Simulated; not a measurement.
Pd₂Pt and its competing phases

Level of theory: DFT PBE, scalar-relativistic, plane waves, PAW. Settings: cutoff 420 eV, Γ-centred meshes spaced at most about 0.3 Å⁻¹, and about 0.25 Å⁻¹ or finer for metals (2π included), Gaussian smearing. No spin polarisation.

The zero of energy is the elements' standard structures at the same level; no fitted shifts are applied.

These are static total energies at zero pressure. These runs have no spin–orbit coupling, which can matter for Pt.

The competitors are the elements and 2 reference phases of this chemical system (from databases or known types: PdPt, PdPt3), relaxed at the same level; other known phases may be missing.

The candidate was reached from: random cell.

```yaml
crystal:
  lattice:
    - [4.51331, 0.00000, 0.00000]
    - [-2.25666, 3.90864, 0.00000]
    - [0.00000, 0.00000, 2.66581]
  atoms:
    - { symbol: Pd, position: [0.33333, 0.66667, 0.00000] }
    - { symbol: Pd, position: [0.66667, 0.33333, 0.00000] }
    - { symbol: Pt, position: [0.00000, 0.00000, 0.50000] }
```

The lowest competing mixture at this composition:

```
phase     space group             source  share of atoms  ΔE_f (eV/atom)
   Pd               -            element          0.3333         -0.0003
 PdPt  R-3m (No. 166)  Materials Project          0.6667          -0.034
```

The lowest database cell of Pd (-0.0003) lies slightly below the reference, hence the non-zero entry.

Task: What are the hull's energy here, the candidate's formation energy and its margin?

Result: The hull lies at -0.023 eV/atom, the weighted sum of the last column. The candidate has 0.120 eV/atom, which is 143 meV/atom above it. The candidate matches no cell in the subsets of the Crystallography Open Database and the Materials Project at hand. It is metastable at best. Whether it is a true minimum wasn't tested by phonons.
